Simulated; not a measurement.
SiB2Mo5:
```
SiB2Mo5
1.0
   -2.98245     2.98245     5.47946
    2.98245    -2.98245     5.47946
    2.98245     2.98245    -5.47946
Mo B Si
10 4 2
Cartesian
  0.97838   3.96083   1.52814
  2.00407   0.97838   1.52814
  2.00407  -0.97838   7.00761
  0.97838   2.00407   7.00761
  0.97838   2.00407   3.95132
  2.00407  -0.97838   3.95132
  2.00407   0.97838  -1.52814
  0.97838   3.96083  -1.52814
  0.00000   0.00000   0.00000
  0.00000   0.00000   5.47946
 -0.72430   2.25815   5.47946
  0.72430   2.25815   0.00000
  3.70675   0.72430   0.00000
  2.25815   0.72430   5.47946
  0.00000   0.00000   2.73973
  0.00000   0.00000   8.21919
```

Relaxed with LDA. Special points in fractions of this cell's reciprocal vectors: Γ (0.000, 0.000, 0.000); X (0.000, 0.000, 0.500); P (0.250, 0.250, 0.250); N (0.000, 0.500, 0.000); M (0.500, 0.500, -0.500); S (0.324, 0.676, -0.324); S0 (-0.324, 0.324, 0.324); R (-0.148, 0.148, 0.500); G (0.500, 0.500, -0.148).

List the band energies nearest the Fermi level at these points for LDA (plane waves, PAW).

In eV from the Fermi level; about four levels below and three above (degenerate sets whole), none deeper than 8.9 eV; points with the same levels are listed once.

| k | below | above |
|---|---|---|
| Γ | -1.59 -1.34 -0.25 -0.25 | 0.47 0.47 0.63 |
| X | -1.36 -0.82 -0.67 -0.23 | 0.27 0.38 0.49 |
| P | -1.80 -1.80 -0.28 -0.28 | 0.04 0.04 0.10 0.10 |
| N | -0.63 -0.63 -0.01 -0.01 | 0.28 0.28 0.73 0.73 |
| M | -1.17 -1.17 -0.94 -0.24 -0.24 | 0.05 0.16 0.20 |
| S | -0.35 -0.23 -0.14 -0.11 | 0.21 0.39 0.45 0.46 |
| R | -1.37 -1.12 -0.35 -0.08 | 0.14 0.39 0.53 |

Space group I4/mcm. The workflow started from an entry of the Crystallography Open Database (COD). Its standing as an ambient phase is unchecked. Symmetry was held in the LDA relaxation; whether a distortion lowers the energy is not shown. No spin polarisation was allowed. Scalar-relativistic: spin–orbit coupling is off unless named, which matters more the heavier the elements.

Potentials: the later of the program's two PAW sets.
